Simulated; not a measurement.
BN:
```yaml
crystal:
  lattice:
    - [0.00000, 1.73394, 1.73394]
    - [1.73394, 0.00000, 1.73394]
    - [1.73394, 1.73394, 0.00000]
  atoms:
    - { symbol: N, position: [0.00000, 0.00000, 0.00000] }
    - { symbol: B, position: [0.50000, 0.50000, 0.50000] }
```

Relaxed with HSE06. Special points in fractions of this cell's reciprocal vectors: Γ (0.000, 0.000, 0.000); X (0.500, 0.000, 0.500); U (0.625, 0.250, 0.625); K (0.375, 0.375, 0.750); L (0.500, 0.500, 0.500); W (0.500, 0.250, 0.750).

Question: List the band energies nearest the valence-band maximum at these points for HSE06 (plane waves, PAW).

Answer: In eV from the valence-band maximum; only the levels nearest it (degenerate sets whole), none deeper than 8.9 eV; … stands for higher levels left out; points with the same levels are listed once.

```
k              below    above
-  -----------------  -------
Γ  -1.08 -1.08 -1.08  11.31 …
X        -6.34 -6.34   2.36 …
U              -4.92   4.55 …
L        -0.77 -0.77        …
W              -7.73   8.82 …
```

Space group Fm-3m (rock salt). The cell is a constructed one: a structure type filled with these elements; neither database checked (COD, Materials Project) lists it. It is not a usual phase of BN, which is known in layered hexagonal, zincblende and wurtzite forms. The HSE06 relaxation kept the symmetry of its start; its stability against distortions is not shown here. The hybrid was solved on a 10×10×10 mesh, the path and, where they were found, the r²SCAN edge points; its band edges are the extreme levels among these.

Potentials: the later of the program's two PAW sets.
